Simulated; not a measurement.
C$_{12}$H$_{4}$CuO$_{4}$ in space group C2/m (No. 12; Pearson symbol mS126) at seven volumes, the unnamed program at the PBE+D3(BJ) level (PAW), shape and atoms relaxed at each. One row is withheld.

| V (Å³/atom) | P (GPa) |
|---|---|
| 18.572 | ? |
| 19.185 | 0.35 |
| 19.797 | 0.19 |
| 20.409 | 0.00 |
| 21.022 | -0.14 |
| 21.634 | -0.25 |
| 22.246 | -0.33 |

### Question
Fit the shown pressures and predict the withheld one.

### Answer
P = (3/2)B₀(x^(7/2) − x^(5/2))[1 + (3/4)(B′ − 4)(x − 1)] with x = (V₀/V)^(2/3). Least squares on the six rows gives V₀ = 20.430 Å³/atom, B₀ = 4.9 GPa, B′ = 4.97. At V = 18.572, x = 1.0656 and P = 0.59 GPa. The run itself gave 0.60 GPa.

A built model of a layered metal–organic framework: Cu₃L₂ honeycomb sheets, L being triphenylene with six O donors, in an inclined stack; neither database checked (COD, Materials Project) lists it. Its standing as an ambient phase is unchecked. Symmetry was held in the PBE+D3(BJ) relaxation; whether a distortion lowers the energy is not shown. Spin order of the final state: ferromagnetic, the only order run, not a proven ground state. No Hubbard U is applied.

Potentials: the later of the program's two PAW sets.
